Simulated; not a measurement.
La2TeI2: Te vacancy

Computed with a plane-wave PAW code (scalar-relativistic, PAW set soft_2): PBE, no spin polarisation, 420 eV cutoff, k-mesh 3×2×3 shifted by half a step.

The relaxed host crystal (no gap at this level of theory):

```
I La Te
1.0
     2.28239    1.31774   11.76464
    -2.28239    1.31774   11.76464
     0.00000   -2.63547   11.76464
I La Te
2 2 1
Direct
  0.27382 0.27382 0.27382
  0.72618 0.72618 0.72618
  0.11686 0.11686 0.11686
  0.88314 0.88314 0.88314
  0.50000 0.50000 0.50000
```

Supercell of 25 atoms, rows of the matrix [[1,1,-2],[0,0,-1],[-2,3,-1]] times the cell vectors; Te vacancy at (0.500, 0.500, 0.500) in fractions of the cell above. Atoms are relaxed at the host's cell. The cell loses 1 of its 5 Te, so this is a heavily defective crystal.

Distances from the empty Te site (Å), by shell of the perfect crystal:

```
shell  perfect crystal    relaxed, charge 0
 6 La             3.17  3.05 (3.01 to 3.15)
```

```tsv
charge	gap of the cell on the mesh (eV)
0	0.00
```

Formation energy of the neutral defect: 4.23 eV, taking atoms from and to the elements' standard states (no corrections for gases), so it belongs to those chemical potentials alone.

Relaxed cell at charge 0:

```
La2TeI2 V_Te charge 0
1.0
     0.0000    7.9064    0.0000
     0.0000    2.6355  -11.7646
   -11.4119    3.9532    0.0000
I La Te
10 10 4
Direct
  0.4746 0.1842 0.6000
  0.8719 0.1791 0.7969
  0.2811 0.1870 0.9937
  0.6748 0.1870 0.2063
  0.0688 0.1791 0.4031
  0.9254 0.8158 0.6000
  0.3312 0.8209 0.7969
  0.7252 0.8130 0.9937
  0.1189 0.8130 0.2063
  0.5281 0.8209 0.4031
  0.3180 0.6470 0.6000
  0.7176 0.6402 0.7906
  0.1191 0.6498 0.9949
  0.5141 0.6498 0.2051
  0.9082 0.6402 0.4094
  0.0820 0.3530 0.6000
  0.4918 0.3598 0.7906
  0.8859 0.3502 0.9949
  0.2809 0.3502 0.2051
  0.6824 0.3598 0.4094
  0.1008 0.5000 0.7983
  0.4992 0.5000 0.0016
  0.9008 0.5000 0.1984
  0.2992 0.5000 0.4017
```

Caveats: small supercell, so energies and levels can be off by tenths of an eV; the atoms kept the symmetry of the start, so a distorted state could lie lower.

Wall times, where recorded: PBE single point (25 atoms), 23 s; PBE cell relaxation (5 atoms), 78 s; PBE relaxation (24 atoms), 2.5 min. They ran on 8 threads of Arm Neoverse V1. Launch command: `dft run input.yaml --threads 8 --pin off --max-ram 14336MiB --backend cpu --events-out ev --progress --plain --runs-dir out`. The times give a sense of scale, and aren't a controlled comparison. The machines were shared with other jobs. The program was a development build.
